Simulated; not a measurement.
ZnPt:
Space group P4/mmm (No. 123); a = b = 2.8769 Å, c = 3.5266 Å, α = β = γ = 90.00°

| atom | site | symmetry | x | y | z |
|---|---|---|---|---|---|
| Pt | 1a | 4/mmm | 0.0000 | 0.0000 | 0.0000 |
| Zn | 1d | 4/mmm | 0.5000 | 0.5000 | 0.5000 |

Relaxed at zero pressure with DFT-PBE with PAW potentials.

Q: The volume is lowered by 6 % and shape and atoms relax at that volume. What pressure results, and how do the axes share the change?

A: 12.7 GPa; a -1.7 %, b -1.7 %, c -2.7 %; the energy rises by 32 meV/atom.

Q: Give the new structure.

A: 
Space group P4/mmm (No. 123); a = b = 2.8273 Å, c = 3.4322 Å, α = β = γ = 90.00°

```csv
atom,site,symmetry,x,y,z
Pt,1a,4/mmm,0.0000,0.0000,0.0000
Zn,1d,4/mmm,0.5000,0.5000,0.5000
```

The phase is kept; no other phase was compared at this pressure.

The workflow started from an entry of the Crystallography Open Database (COD). Its standing as an ambient phase is unchecked. Symmetry was held in the PBE relaxation; whether a distortion lowers the energy is not shown. The run is not spin-polarised. Axis ratios of metals converge slowly with the k-mesh, so a and c are less sure than the volume. Spin–orbit coupling is left out wherever it is not named.

Potentials: the later of the program's two PAW sets.
